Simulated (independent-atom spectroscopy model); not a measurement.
Angle-resolved photoemission from 2.7 nm TiO₂ on GaAs

Model calculation of the angle-resolved photoelectron peak ratio of a uniform film on a substrate, with effective attenuation lengths from TPP-2M inelastic mean free paths (nominal band gaps) corrected for elastic scattering by the single-scattering albedo, Dirac-Hartree-Slater cross sections, magic-angle geometry in the dipole approximation. Angles are from the surface normal. Film TiO₂ (4.19 g/cm³) on GaAs (5.32 g/cm³), photon energy 9251.7 eV, peaks Ti 1s (film) and As 2s (substrate).

Attenuation lengths: 6.42 nm for the film peak in the film, 10.7 nm for the substrate peak in the film and 11.0 nm in the substrate.

The ratio is R = R∞·[1 − exp(−d/(L_f cos θ))]/exp(−d/(L_s cos θ)), with L_f and L_s the first two lengths and R∞ = 3.100 the ratio of the bulk signals, which holds the third.

```csv
emission angle (°),film/substrate ratio
0,1.37
10,1.39
20,1.46
30,1.60
40,1.82
45,1.98
50,2.20
55,2.50
```
